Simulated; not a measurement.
CaSe, in the lowest of the structures calculated here: Fm-3m (No. 225), cF8, rock salt type; a = b = c = 5.8685 Å, α = β = γ = 90.00°; Se 4a (0.000, 0.000, 0.000); Ca 4b (0.500, 0.500, 0.500). These are PBEsol (plane waves to 420 eV, PAW, scalar-relativistic) values and carry that method's errors. Element references, the lowest calculated here: Ca (Fm-3m), Se (P3₁21).

Total energies (eV/atom, σ → 0; comparable only within this code, potentials and settings):

```csv
phase,E (eV/atom)
CaSe (Fm-3m),-3611.020
Ca (Fm-3m),-1793.732
Se (P3₁21),-5424.207
```

Task: What is the formation energy of this Fm-3m form of CaSe from the elements?

Result: E_f = -3611.020 − [1 × (-1793.732) + 1 × (-5424.207)] / 2 = -2.05 eV/atom (-4.1 eV per formula unit).

Static energies, no anion corrections, no zero-point energy. Values are rounded to 0.01 eV/atom. The compounds carry no spin polarisation.
